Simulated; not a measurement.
ScSiCN in space group P3m1 (No. 156; Sc on 1b, Si on 1c, C on 1b, N on 1c), PBEsol in a plane-wave PAW code. The conduction-band minimum lies at H, with 2 equivalent valleys. Second derivatives d²E/dk² of the lowest band at one valley (eV·Å²), along Cartesian directions:

```json
[
 {"direction": "[100]", "d²E/dk²": "12.99"},
 {"direction": "[010]", "d²E/dk²": "12.99"},
 {"direction": "[001]", "d²E/dk²": "0.5534"},
 {"direction": "[110]", "d²E/dk²": "12.99"},
 {"direction": "[101]", "d²E/dk²": "6.776"},
 {"direction": "[011]", "d²E/dk²": "6.775"}
]
```

**Question.** Find the principal effective masses, the density-of-states mass and the conductivity mass.

**Answer.** Off-diagonal terms follow from H_xy = H[110] − (H_xx + H_yy)/2, and m*/mₑ = 7.620 eV·Å² over each eigenvalue: 0.59, 0.59, 14. One valley's DOS mass (m₁m₂m₃)^(1/3) = 1.7, conductivity mass 3/(Σ 1/mᵢ) = 0.86 mₑ.

**Question.** What effective density of states Nc follows at 300 K for parabolic valleys?

**Answer.** Nc = 2.509e19 × 2 × (1.7)^(3/2) ≈ 1.1e20 cm⁻³.

**Question.** With the computed static dielectric constant 14.2 (mean of the diagonal), estimate a hydrogenic donor's binding energy and radius.

**Answer.** E = 13.606 eV × 0.86/14.2² ≈ 58 meV; a = 0.529 Å × ε/m* ≈ 8.7 Å. Semilocal masses tend to be too small when the gap is underestimated.

The start of the workflow was typed in or built on a structure type; neither database checked (COD, Materials Project) lists it. Its standing as an ambient phase is unchecked. Symmetry was held in the PBEsol relaxation; its stability against distortions is not shown here. No spin polarisation was allowed. The volume moved by -18 % from the start of the relaxation.

Potentials: the earlier of the program's two PAW sets. The files were generated under PBE; for other functionals the program regenerates the frozen cores, and for LDA and PBEsol the local potential too.
